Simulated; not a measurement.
Input:

Input:
```yaml
crystal:
  lattice:
    - [1.8420437745, -7.2922220009, 0.0]
    - [1.8420437745, 7.2922220009, 0.0]
    - [0.0, 0.0, 3.6593417363]
  atoms:
    - { symbol: Si, position: [0.94562186, 0.05437814, 0.75] }
    - { symbol: Si, position: [0.05437814, 0.94562186, 0.25] }
    - { symbol: Si, position: [0.2497534153, 0.7502465847, 0.75] }
    - { symbol: Si, position: [0.7502465847, 0.2497534153, 0.25] }
    - { symbol: Hf, position: [0.6054532478, 0.3945467522, 0.75] }
    - { symbol: Hf, position: [0.3945467522, 0.6054532478, 0.25] }
kpoints:
  mp_grid: { grid: [11, 11, 11] }
  band_path:
    path:
      - [[0.0, 0.0, 0.0], [-0.5, 0.5, 0.0], [-0.2659521836, 0.7340478164, 0.0]]  # Γ-Y-C_0
      - [[0.2659521836, 0.2659521836, 0.0], [0.0, 0.0, 0.0], [0.0, 0.0, 0.5], [0.2659521836, 0.2659521836, 0.5]]  # Σ_0-Γ-Z-A_0
      - [[-0.2659521836, 0.7340478164, 0.5], [-0.5, 0.5, 0.5], [-0.5, 0.5, 0.0]]  # E_0-T-Y
      - [[0.0, 0.0, 0.0], [0.0, 0.5, 0.0], [0.0, 0.5, 0.5], [0.0, 0.0, 0.5], [-0.5, 0.5, 0.5]]  # Γ-S-R-Z-T
    npoints: 10
basis: { xc_grid: 2 }
hamiltonian:
  xc: pbe
  pseudopotentials: { kind: paw }
scf:
  n_extra_bands: 12
  convergence: { dr2_threshold: 0.0000000001 }
  occupations: { method: gaussian, width: 0.05 }
checkpoint: { write: metal.run }
output:
  forces: true
  stress: true
  eigenvalues: true
  cutoff_correction: 700 eV
  dos:
    e_range: [-15.0, 12.0]
    de: 0.05
    nscf_kmesh: { grid: [17, 17, 17] }
    projected: { site_lists: { cell: [Hf, Si] } }
```

Output (shortened):

```
basis.fft_grid_basis auto: the FFT boxes are laid along the combinations [[1, 1, 0], [0, 1, 0], [0, 0, 1]] of the cell's own vectors, 3.684, 7.521 and 3.659 Å …
Pseudopotential: Si, paw, valence charge 4
Pseudopotential: Hf, paw, valence charge 26
Functional definition: PBE
Crystal: 6 atoms, lattice volume = 98.309 Å³
Basis set: ecut = 420 eV, 1927 PW (Γ), FFT grids on a1+a2, a2, a3, exchange–correlation on 50×108×50 points (8 copies of the dense FFT grid, shifted against one another)
Bands: 46, of which v1, the nominal top of the filled ones, is band 34 counted from 1 (33 counted from 0)
Symmetry: 8 space group operations
Space group: Cmcm (ITA 63), of the structure as read, at distance tolerance 4.6e-5 Å
k-points: 216 of 1331
SCF iter   1: F=—  HF=-33989.342403 eV  |F-HF|=—  |Δ(HF+E_count)|=         —  Δρ=2.82e-3  dr2=2.60e-2  ethr=1.77e-3  ⟨swp⟩=5.5  Hψ=37489  notcnv=0  defer=166
preconditioner: auto → Kerker (q_TF=auto, 2.566 Å⁻¹)
SCF iter   2: F=—  HF=-33989.341841 eV  |F-HF|=—  |Δ(HF+E_count)|=   5.63e-4  Δρ=1.68e-3  dr2=1.11e-2  ethr=3.83e-5  ⟨swp⟩=1.6  Hψ=11946  notcnv=0  defer=425
SCF iter   3: F=—  HF=-33989.341141 eV  |F-HF|=—  |Δ(HF+E_count)|=   7.00e-4  Δρ=3.16e-4  dr2=3.15e-4  ethr=1.63e-5  ⟨swp⟩=2.3  Hψ=11778  notcnv=0  defer=425
SCF iter   4: F=—  HF=-33989.340981 eV  |F-HF|=—  |Δ(HF+E_count)|=   1.59e-4  Δρ=2.83e-4  dr2=1.50e-4  ethr=4.63e-7  ⟨swp⟩=2.0  Hψ=16144  notcnv=0  defer=425
SCF iter   5: F=—  HF=-33989.340936 eV  |F-HF|=—  |Δ(HF+E_count)|=   4.51e-5  Δρ=9.92e-5  dr2=3.07e-5  ethr=2.20e-7  ⟨swp⟩=2.0  Hψ=14379  notcnv=0  defer=425
SCF iter   6: F=—  HF=-33989.340971 eV  |F-HF|=—  |Δ(HF+E_count)|=   3.47e-5  Δρ=3.05e-5  dr2=2.17e-6  ethr=4.52e-8  ⟨swp⟩=2.0  Hψ=10347  notcnv=0  defer=425
SCF iter   7: F=—  HF=-33989.340971 eV  |F-HF|=—  |Δ(HF+E_count)|=   2.85e-7  Δρ=6.44e-6  dr2=7.05e-8  ethr=3.19e-9  ⟨swp⟩=2.0  Hψ=16124  notcnv=0  defer=425
SCF iter   8: F=—  HF=-33989.340971 eV  |F-HF|=—  |Δ(HF+E_count)|=   3.59e-9  Δρ=1.99e-6  dr2=4.33e-9  ethr=1.04e-10  ⟨swp⟩=2.0  Hψ=16146  notcnv=0  defer=425
SCF iter  10: F=-33989.340971 eV  HF=-33989.340971 eV  |F-HF|=1.46e-11  |Δ(HF+E_count)|=  3.64e-11  Δρ=1.02e-7  dr2=1.15e-11  ethr=1.00e-12  ⟨swp⟩=9.0  Hψ=42006  notcnv=0
SCF 1 converged in 10 iterations: F = -33989.340971 eV  dr2 = 1.15e-11
NSCF: frozen V_eff on 114 k-points
NSCF: frozen V_eff on 729 k-points
SCF converged after 10 iterations
Free energy (F): -33989.340971 eV
Harris-Foulkes:  -33989.340971 eV  (|F-HF|=1.46e-11)
Internal energy: -33989.339617 eV  (E = F + TS)
E sigma→0 (E₀):  -33989.340294 eV
Entropy (-TS):   -0.001353 eV (-0.226 meV/atom)
Estimated correction to a cutoff of 700 eV: -0.003417 eV
Fermi energy:    15.486751 eV
--- Per-component energies (eV) ---
  E_band       = -20.989745
  E_kinetic    = 1016.398694
  E_local      = -13125.916458  (includes V_loc(G=0)·N_el)
  E_nonlocal   = -2386.744511
  E_hartree    = 6181.057304
  E_xc         = -825.467558
  E_vxc        = -726.108091  (∫ρ·V_xc dr)
  E_paw        = -15904.729229  (= ΣΔE_a)
  E_vpaw       = 2839.266007  (= ΣTr[D̂ρ^β])
  E_aug_tail   = 0.000023  (compensation charges beyond the density's cutoff)
  E_ewald      = -8943.937882
  E_smearing   = -0.001353  (= −TS)
  E_closure    =  0.000000  (closes the sum)
  Σ components = -33989.340971   (vs F -33989.340971, Δ=0.00e0)
  [band-id]    e_kinetic+e_local+e_nonlocal+2·e_hartree+e_vxc+e_vpaw+e_augmentation_tail = -20.989728   (vs E_band -20.989745, Δ=1.71e-5)
--- Forces (eV/Å), atoms counted from 1 ---
  atom   1  Si     0.00000000    -0.00635560     0.00000000
  atom   2  Si     0.00000000     0.00635560     0.00000000
  atom   3  Si     0.00000000     0.00411530     0.00000000
  atom   4  Si     0.00000000    -0.00411530     0.00000000
  atom   5  Hf     0.00000000     0.00542116     0.00000000
  atom   6  Hf     0.00000000    -0.00542116     0.00000000
  max |Σ_I F_I| component: 0.00e0 eV/Å
--- Stress (GPa, compression-positive) ---
        0.097687       0.000000       0.000000
        0.000000       0.046208       0.000000
        0.000000       0.000000      -0.104964
  P = ⅓ Tr σ = 0.0130 GPa (0.130 kbar)
--- Band table (eV; the first three rows and the last of 216) ---
  k-point 0: bands = ["-46.5482", "-46.5441", "-15.3608", "-15.2727", "-15.2573", "-15.2446", "-15.2297", "-15.2011", "2.7465", "3.4376", "3.4403", "3.4453", "3.4472", "3.4487", "3.4502", "3.4534", "3.4568", "3.4568", "3.4605", "3.4612", "3.4615", "3.4670", …
  k-point 1: bands = ["-46.5479", "-46.5439", "-15.3580", "-15.2715", "-15.2567", "-15.2527", "-15.2323", "-15.2110", "2.8470", "3.4393", "3.4401", "3.4457", "3.4472", "3.4489", "3.4503", "3.4523", "3.4575", "3.4578", "3.4595", "3.4612", "3.4626", "3.4667", …
  k-point 2: bands = ["-46.5470", "-46.5435", "-15.3509", "-15.2767", "-15.2680", "-15.2551", "-15.2370", "-15.2368", "3.1378", "3.4395", "3.4455", "3.4467", "3.4473", "3.4500", "3.4503", "3.4509", "3.4571", "3.4599", "3.4604", "3.4614", "3.4650", "3.4658", …
  k-point 215: bands = ["-46.5435", "-46.5429", "-15.3592", "-15.3585", "-15.2718", "-15.2623", "-15.2546", "-15.2522", "3.4310", "3.4341", "3.4430", "3.4431", "3.4483", "3.4492", "3.4521", "3.4537", "3.4610", "3.4616", "3.4639", "3.4659", "3.4693", "3.4695", …
```

Cost: about 4 core-minutes (a rough figure) on shared cores.

The PBE relaxation kept the symmetry of its start. The run is not spin-polarised. Spin–orbit coupling is left out wherever it is not named.

Potentials: the later of the program's two PAW sets.

The program is a plane-wave DFT code.
